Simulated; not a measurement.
Trial structures of Mg4Te3S

Mg4Te3S was placed in 5 structures, taken from a database of computed structures, borrowed from other compounds or built from prototypes, and relaxed with PBEsol and then r2SCAN+rVV10, symmetry kept. Energies are static, from a final single point; gaps are the least over its mesh and special points. Computed values for non-magnetic cells; some structures come from databases, others from prototypes and may be hypothetical.

```
                       start  ends in  volume (Å³/atom)  energy, r2SCAN+rVV10 (meV/atom)  gap, r2SCAN+rVV10 (eV)    shaken (PBEsol)
      Mg4Se3S type (No. 160)      R3m             30.44                               21                    2.39  returns (8 atoms)
      Sr4Se3S type (No. 166)     R-3m             23.79                               45                    0.98  returns (8 atoms)
     Tl4Br3Cl type (No. 123)   P4/mmm             23.00                              661                   metal      falls 446 meV
     Ga4Ni3Pt type (No. 146)      R3m             24.69                               61                    1.06  returns (8 atoms)
database cell Pmm2 (8 atoms)     Pmm2             30.26                                0                    2.32  returns (8 atoms)
```
Energies count from the lowest cell; the last column tells what a randomly displaced small cell does when relaxed without symmetry, which tests only the distortions that fit it.

Of the symmetric cells the lowest is the one started from database cell Pmm2 (8 atoms), which ends in Pmm2 (No. 25), 21 meV an atom below the next (Mg4Se3S type (No. 160)). Other structures, not tried here, could lie lower.

The falls are PBEsol's, in meV an atom on the shaken cell's own mesh; a cell that falls isn't a minimum, and its place in the table may change once it distorts.

The cells in order of energy (the first three):
- database cell Pmm2 (8 atoms): Pmm2, 30.26 Å³ an atom. Mg is surrounded by 1 S at 2.47 Å and 3 Te at 2.77–2.81 Å; Mg is surrounded by 4 Te at 2.76–2.77 Å; Mg is surrounded by 2 S at 2.53 Å and 2 Te at 2.78 Å; Te is surrounded by 4 Mg at 2.76–2.78 Å; Te is surrounded by 4 Mg at 2.77–2.81 Å; S is surrounded by 4 Mg at 2.47–2.53 Å.
- Mg4Se3S type (No. 160): R3m, 30.44 Å³ an atom. Mg has 3 S at 2.61 Å and 1 Te at 2.78 Å; Mg has 4 Te at 2.74–2.78 Å; Mg has 4 Te at 2.75–2.78 Å; Mg has 1 S at 2.44 Å and 3 Te at 2.75 Å; Te has 4 Mg at 2.74–2.78 Å; Te has 4 Mg at 2.75–2.78 Å; S has 4 Mg at 2.44–2.61 Å.
- Sr4Se3S type (No. 166): R-3m, 23.79 Å³ an atom. Mg is surrounded by 6 Te at 2.92 Å; Mg is surrounded by 3 S at 2.74 Å and 3 Te at 2.92 Å; Te is surrounded by 6 Mg at 2.92 Å; S is surrounded by 6 Mg at 2.74 Å.

The lowest symmetric cell:
```
CELL_PARAMETERS angstrom
4.41492 0.00000 0.00000
0.00000 8.89382 0.00000
0.00000 0.00000 6.16606
ATOMIC_POSITIONS crystal
Mg 0.00000 0.27364 0.98143
Mg 0.50000 0.00000 0.48454
Mg 0.00000 0.72636 0.98143
Mg 0.50000 0.50000 0.54722
Te 0.50000 0.26448 0.25115
Te 0.00000 0.00000 0.75501
Te 0.50000 0.73552 0.25115
S 0.00000 0.50000 0.74806
```

Spin-orbit coupling is left out, which matters wherever the heavy atoms make up the band edges.

Wall time of the runs with 8 atoms in the input: r2SCAN+rVV10 single point (5 runs), 18 s to 1.7 min each; PBEsol relaxation (10 runs), 32 s to 4.2 min each; r2SCAN+rVV10 relaxation (5 runs), 43 s to 3.5 min each. They ran on 4 threads of various Arm Neoverse processors. Launch command: `dft run input.yaml --threads 4 --pin off --max-ram 4608MiB --backend cpu --events-out ev --progress --plain --runs-dir out`. Each time covers all that its run computed. The hosts were shared, so the times are rough. The program was a development build.
